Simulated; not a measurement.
Be$_{2}$C (fluorite or antifluorite type, Fm-3m), a = 4.3209 Å, b = 4.3209 Å, c = 4.3209 Å, α = 90.00°, β = 90.00°, γ = 90.00°; the cell used has 3 atoms.

This is the r²SCAN-relaxed structure.

**Question.** All from r²SCAN in a plane-wave PAW code, unless another level is named. Predict the hole effective mass, band 2 of 3 at the edge.

**Answer.** 0.26 along [100], 0.26 along [110], 0.68 along [111] (mₑ).

**Question.** And the weight of the valence-edge state by species (Voronoi cells)?

**Answer.** C 76 %, Be 24 %.

**Question.** Next, the weight of the conduction-edge state by species (Voronoi cells)?

**Answer.** Be 70 %, C 30 %.

Symmetry was held in the r²SCAN relaxation; phonons on a q-mesh show no instability.

Potentials: the later of the program's two PAW sets.

Edges and masses are those of Kohn–Sham bands, whose gap is no quasiparticle gap.
